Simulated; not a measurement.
**H in In**

Computed with DFT PBE, scalar-relativistic, plane waves, PAW.

Cutoff 420 eV; k points 16×16×16 on the computed 1-atom cell (Γ-centred); Gaussian smearing, width 0.10 eV; no spin polarisation for the host; each changed cell takes a mesh and smearing chosen by its own gap and starts from the host's moments or customary ones, or runs without spin. Cells and atoms are relaxed to the nearest stationary point that keeps the symmetry of their start (forces under 0.02 to 0.04 eV/Å, stress under 0.1 to 0.2 GPa); energies are at zero smearing, without zero-point or thermal terms.

Relaxed host (gap on the mesh 0 eV):

```
In
1.0
    -1.63468    1.63468    2.56986
     1.63468   -1.63468    2.56986
     1.63468    1.63468   -2.56986
In
1
Direct
  0.00000 0.00000 0.00000
```

Cases: (1) 1 H in a 1×1×1 repeat of the cell, at (0.500 0.500 0.000) in fractions of that repeat, 2.31 Å from the nearest atom of the relaxed host; (2) 2 H in a 1×1×1 repeat of the cell, at (0.250 0.750 0.500), (0.750 0.250 0.500) in fractions of that repeat, 2.08 Å from the nearest atom of the relaxed host; (3) 1 H in a 2×2×2 repeat of the cell, at (0.250 0.250 0.000) in fractions of that repeat, 2.31 Å from the nearest atom of the relaxed host; (4) 1 H in a 2×2×2 repeat of the cell, at (0.125 0.375 0.250) in fractions of that repeat, 2.08 Å from the nearest atom of the relaxed host.

Q: Give the energy per H taken from half an H2 molecule (negative: uptake is favourable), the swelling and the final surroundings.

A:
```json
{"case": "1", "formula": "InH", "energy per H (eV)": "0.98", "ΔV (%)": "+16.7", "principal strains (%)": "+6.1 +6.1 +3.7", "nearest host atoms of the first H": "6 (In) from 2.45 Å"}
{"case": "2", "formula": "InH2", "energy per H (eV)": "0.68", "ΔV (%)": "+32.5", "principal strains (%)": "+13.7 +13.7 +2.5", "nearest host atoms of the first H": "4 (In) from 2.28 Å"}
{"case": "3", "formula": "In8H", "energy per H (eV)": "0.92", "ΔV (%)": "+2.6", "principal strains (%)": "+2.5 +2.5 -2.5", "nearest host atoms of the first H": "6 (In) from 2.37 Å"}
{"case": "4", "formula": "In8H", "energy per H (eV)": "0.86", "ΔV (%)": "+3.8", "principal strains (%)": "+1.7 +1.0 +1.0", "nearest host atoms of the first H": "4 (In) from 2.18 Å"}
```

Each ion keeps what symmetry its start has, so a lower place off a symmetric site can be missed, above all for H.

Relaxed structure of case 2, the lowest per ion:

Space group I4/mmm (No. 139). a = 3.716 Å, b = 3.716 Å, c = 5.270 Å, α = 90.00°, β = 90.00°, γ = 90.00°
| atom | site | symmetry | x | y | z |
| --- | --- | --- | --- | --- | --- |
| In | 2a | 4/mmm | 0.0000 | 0.0000 | 0.0000 |
| H | 4d | -4m2 | 0.5000 | 0.0000 | 0.2500 |

Cost: 5 runs of about 15 core-minutes in all, on Arm Neoverse V2 (shared hosts).